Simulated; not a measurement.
A starting guess for ScGeO₃:

```yaml
crystal:
  lattice:
    - [4.02550, 0.00000, 0.00000]
    - [0.00000, 4.02550, 0.00000]
    - [0.00000, 0.00000, 4.44710]
  atoms:
    - { symbol: Sc, position: [0.50000, 0.50000, 0.58251] }
    - { symbol: Ge, position: [0.00000, 0.00000, 0.12359] }
    - { symbol: O, position: [0.00000, 0.50000, 0.49416] }
    - { symbol: O, position: [0.50000, 0.00000, 0.49416] }
    - { symbol: O, position: [0.50000, 0.50000, 0.99578] }
```

Q: What pressure and largest force component does r²SCAN in a plane-wave PAW code find here?

A: -4.3 GPa and 3.12 eV/Å.

Q: Cell and atoms are relaxed under the start's symmetry. What changes?

A: The volume shrinks by 9.6 % and the energy changes by -452 meV/atom; space group P4mm. Structure at the end of this first relaxation, on a coarse k-mesh:
```yaml
crystal:
  lattice:
    - [3.61371, 0.00000, 0.00000]
    - [0.00000, 3.61371, 0.00000]
    - [0.00000, 0.00000, 4.98612]
  atoms:
    - { symbol: Sc, position: [0.50000, 0.50000, 0.61572] }
    - { symbol: Ge, position: [0.00000, 0.00000, 0.22808] }
    - { symbol: O, position: [0.00000, 0.50000, 0.42347] }
    - { symbol: O, position: [0.50000, 0.00000, 0.42347] }
    - { symbol: O, position: [0.50000, 0.50000, 0.99946] }
```

The start of the workflow was typed in or built on a structure type; neither database checked (COD, Materials Project) lists it. Whether it is the stable phase at ambient conditions was not checked. The cell was relaxed with r²SCAN under the symmetry of its start; its stability against distortions is not shown here. No spin polarisation was allowed.

Potentials: the earlier of the program's two PAW sets. The files were generated under PBE; for other functionals the program regenerates the frozen cores, and for LDA and PBEsol the local potential too.
